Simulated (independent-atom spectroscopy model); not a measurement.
# X-ray reflectivity of Bi₂Se₃ / Fe / Cu / MgO

Model calculation of the specular X-ray reflectivity by Parratt recursion with Névot-Croce roughness and Henke factors; no beam divergence or background; θ is the grazing angle of incidence, not 2θ. Photon energy 8047.8 eV; layers from the top.

```
 layer  density (g/cm³)  thickness (nm)  roughness of its top (nm)
Bi₂Se₃             6.02            9.54                       0.58
    Fe             7.72              32                       0.67
    Cu              8.3            27.7                       0.66
   MgO             3.58       substrate                       0.33
```

```
θ (°)  log₁₀ R
 0.06    -0.01
 0.07    -0.02
 0.08    -0.02
 0.09    -0.02
  0.1    -0.02
 0.11    -0.03
 0.12    -0.03
 0.13    -0.03
 0.14    -0.04
 0.15    -0.04
 0.16    -0.04
 0.17    -0.05
 0.18    -0.05
 0.19    -0.06
  0.2    -0.06
 0.21    -0.06
 0.22    -0.07
 0.23    -0.08
 0.24    -0.08
 0.25    -0.09
 0.26    -0.10
 0.27    -0.11
 0.28    -0.12
 0.29    -0.13
  0.3    -0.15
 0.31    -0.17
 0.32    -0.20
 0.33    -0.24
 0.34    -0.30
 0.35    -0.38
 0.36    -0.50
 0.37    -0.70
 0.38    -1.01
 0.39    -1.47
  0.4    -2.47
 0.41    -2.78
 0.42    -2.71
 0.43    -2.01
 0.44    -1.96
 0.45    -1.89
 0.46    -1.57
 0.47    -1.48
 0.48    -1.65
 0.49    -1.78
  0.5    -1.61
 0.51    -1.51
 0.52    -1.60
 0.53    -1.75
 0.54    -1.71
 0.55    -1.58
```

The reflectivity stays below one half from 0.35° on. Away from its ends the grid shows 3 minima deeper than 0.02 in log₁₀ R, and log₁₀ R is -1.6 at 0.55°.
